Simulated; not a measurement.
TiRh:
```
CELL_PARAMETERS angstrom
      2.96556     0.00000     0.00000
      0.00000     2.96556     0.00000
      0.00000     0.00000     3.40737
ATOMIC_POSITIONS crystal
  Ti 0.50000 0.50000 0.50000
  Rh 0.00000 0.00000 0.00000
```

Relaxed with PBE. Special points in fractions of this cell's reciprocal vectors: Γ (0.000, 0.000, 0.000); X (0.000, 0.500, 0.000); M (0.500, 0.500, 0.000); Z (0.000, 0.000, 0.500); R (0.000, 0.500, 0.500); A (0.500, 0.500, 0.500).

List the band energies nearest the Fermi level at these points for DFT-PBE with PAW potentials.

In eV from the Fermi level; about four levels below and three above (degenerate sets whole), none deeper than 8.9 eV; points with the same levels are listed once.

```json
[
 {"k": "Γ", "below": "-4.99 -2.40 -2.40 -1.62", "above": "0.23 1.27 2.54"},
 {"k": "X", "below": "-2.35 -1.64 -0.87 -0.28", "above": "0.68 1.33 1.60"},
 {"k": "M", "below": "-4.87 -4.18 -4.18 -0.31", "above": "0.80 1.57 1.57"},
 {"k": "Z", "below": "-2.16 -2.16 -1.26 -1.25 -0.63", "above": "0.88 0.88 1.98"},
 {"k": "R", "below": "-4.97 -3.15 -2.99 -1.45", "above": "0.21 0.55 0.59"},
 {"k": "A", "below": "-1.48 -1.48 -1.04 -0.29", "above": "2.20 2.91 8.61"}
]
```

Space group P4/mmm (L1₀ or tetragonal B2). The workflow started from a Materials Project entry (that database holds measured and hypothetical structures alike); the Crystallography Open Database files this formula in space group No. 123, but the cells were not matched. Its standing as an ambient phase is unchecked. Symmetry was held in the PBE relaxation; of distortions, only those at the zone centre were tested. The run is not spin-polarised. Scalar-relativistic: spin–orbit coupling is off unless named, which matters more the heavier the elements.

Potentials: the later of the program's two PAW sets.
